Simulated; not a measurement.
YbPd (CsCl type, Pm-3m) under volume change, r²SCAN in a plane-wave PAW code, scaled uniformly.

```
V (Å³/atom)  E − E(relaxed) (meV/atom)     P (GPa)
-----------  -------------------------  ----------
18.908                            48.8        9.21
19.532                      (withheld)  (withheld)
20.155                             4.8        2.52
20.778                             0.0        0.00
21.402                             4.3       -2.13
22.025                            16.2       -3.95
22.648                      (withheld)  (withheld)
```

**Question.** Fill in the missing entries.

**Answer.** 
- 22.648, E − E(relaxed) (meV/atom): 34.6
- 22.648, P (GPa): -5.49
- 19.532, E − E(relaxed) (meV/atom): 20.3
- 19.532, P (GPa): 5.55

**Question.** What does a third-order Birch–Murnaghan fit give for V₀, B₀ and B′?

**Answer.** V₀ = 20.78 Å³/atom, B₀ = 77.9 GPa, B′ = 4.8.

The workflow started from an entry of the Crystallography Open Database (COD). Whether it is the stable phase at ambient conditions was not checked. The r²SCAN relaxation kept the symmetry of its start; whether a distortion lowers the energy is not shown. The final state is ferromagnetic, the only order run, not a proven ground state. The 4f shell is in the valence, and the state reached may lie above the lowest one. Other orbital occupations within this spin state were not tried. No Hubbard U is applied. Scalar-relativistic: spin–orbit coupling is off unless named, which matters more the heavier the elements.

Potentials: the later of the program's two PAW sets.
